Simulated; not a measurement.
One crystal and one scan (energy against volume) at two levels, r2SCAN (plane waves to 500 eV, PAW, scalar-relativistic) and PBE (plane waves to 420 eV, PAW, scalar-relativistic), each from its own relaxed cell and on its own mesh. The cell shown is that of r2SCAN.

BeSe (zinc blende)

```
BeSe
1.0
    0.00000     2.58091     2.58091
    2.58091     0.00000     2.58091
    2.58091     2.58091     0.00000
Se Be
1 1
Direct
  0.75000   0.75000   0.75000
  0.00000   0.00000   0.00000
```

Equation-of-state scan: isotropic scaling of the cell above, V₀ being its volume. Symmetry pins the atoms to their sites.

E stands for the smeared free energy. BeSe was relaxed with its symmetry unable to fall. Percentages come from the unrounded values. Both scans cover V/V₀ from 0.900 to 1.100.

Results of r2SCAN:

| Property | Result |
|---|---|
| Lattice constant a (Å) | 5.162 |
| Pressure at the smallest volume (GPa) | 10.3 |
| Energy cost of the largest compression (meV/atom) | 50.8 |
| Energy cost of the largest expansion (meV/atom) | 36.5 |
| Bulk modulus B₀ (third-order Birch-Murnaghan fit) (GPa) | 79.7 |
| Pressure for 5 % compression (fit) (GPa) | 4.5 |

What does PBE give for the same quantities?


```csv
quantity,PBE,r2SCAN − PBE
Lattice constant a (Å),5.178,-0.016 (-0.3 %)
Pressure at the smallest volume (GPa),9.7,+0.6 (+6 %)
Energy cost of the largest compression (meV/atom),48.2,+2.6 (+5.3 %)
Energy cost of the largest expansion (meV/atom),34.8,+1.7 (+5.0 %)
Bulk modulus B₀ (third-order Birch-Murnaghan fit) (GPa),75.1,+4.6 (+6.1 %)
Pressure for 5 % compression (fit) (GPa),4.3,+0.2 (+6 %)
```

r2SCAN gives the higher value for: pressure at the smallest volume; energy cost of the largest compression; energy cost of the largest expansion; bulk modulus B₀. r2SCAN gives the lower value for: lattice constant a.

(A scan under strain: stresses follow from slopes of the energy per volume, elastic moduli from its curvatures.)
